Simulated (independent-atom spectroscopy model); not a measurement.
Calculated thin-foil intensities (RBEB ionisation, xraylib yields and rates) for an ideal detector. Only a fixed set of main lines is modelled (Kα, Kβ; from Sc Lℓ, Lη, Lα, Lβ1-4,6,15, Lγ1-3; from Gd Mα and Mβ, which are rough), and Siegbahn partners within 80 eV are merged at their weighted mean. Lines under 0.5 % are left out. Conditions: 80 keV beam, spectrum up to 20 keV.

Question: Every element of the compound shows at least one peak. Which elements are present, and in what ratio?

| energy (keV) | relative intensity |
| --- | --- |
| 0.556 | 9.9 |
| 0.568 | 2.9 |
| 0.637 | 74.4 |
| 0.648 | 23.0 |
| 0.720 | 4.5 |
| 1.037 | 1.8 |
| 1.068 | 0.70 |
| 1.188 | 37.5 |
| 1.219 | 15.8 |
| 1.291 | 2.0 |
| 3.045 | 2.5 |
| 3.272 | 0.81 |
| 3.443 | 67.1 |
| 3.663 | 28.2 |
| 3.734 | 11.7 |
| 3.792 | 0.51 |
| 3.905 | 7.9 |
| 4.132 | 3.4 |
| 4.376 | 2.3 |
| 4.993 | 0.62 |
| 5.633 | 15.2 |
| 5.895 | 100.0 |
| 6.196 | 0.99 |
| 6.206 | 6.7 |
| 6.317 | 1.4 |
| 6.490 | 13.4 |
| 6.587 | 2.5 |
| 7.183 | 1.1 |
| 7.482 | 0.58 |
| 9.876 | 24.8 |
| 10.980 | 3.6 |

In this model the signal per atom, relative to the largest, is 0.889 for the peak at 5.895, 1.00 for the peak at 1.188, 0.895 for the peak at 3.443, 0.813 for the peak at 5.633.

Answer: SmMn₆Sn₄Ge₂. Assignments: 0.556 Mn Lℓ, 0.568 Mn Lη, 0.637 Mn Lα1,2, 0.648 Mn Lβ1, 0.720 Mn Lβ3,4, 1.037 Ge Lℓ, 1.068 Ge Lη, 1.188 Ge Lα1,2, 1.219 Ge Lβ1, 1.291 Ge Lβ3,4, 3.045 Sn Lℓ, 3.272 Sn Lη, 3.443 Sn Lα1,2, 3.663 Sn Lβ1, 3.734 Sn Lβ3,4, 3.792 Sn Lβ6, 3.905 Sn Lβ2,15, 4.132 Sn Lγ1, 4.376 Sn Lγ2,3, 4.993 Sm Lℓ, 5.633 Sm Lα1,2, 5.895 Mn Kα1,2, 6.196 Sm Lβ4, 6.206 Sm Lβ1, 6.317 Sm Lβ3, 6.490 Mn Kβ1,3, 6.587 Sm Lβ2,15, 7.183 Sm Lγ1, 7.482 Sm Lγ2,3, 9.876 Ge Kα1,2, 10.980 Ge Kβ1,3. Intensity over signal per atom gives Mn 100.0/0.889 ≈ 110, Ge 37.5/1.00 ≈ 37, Sn 67.1/0.895 ≈ 75, Sm 15.2/0.813 ≈ 19, in the ratio 6 : 2 : 4 : 1.
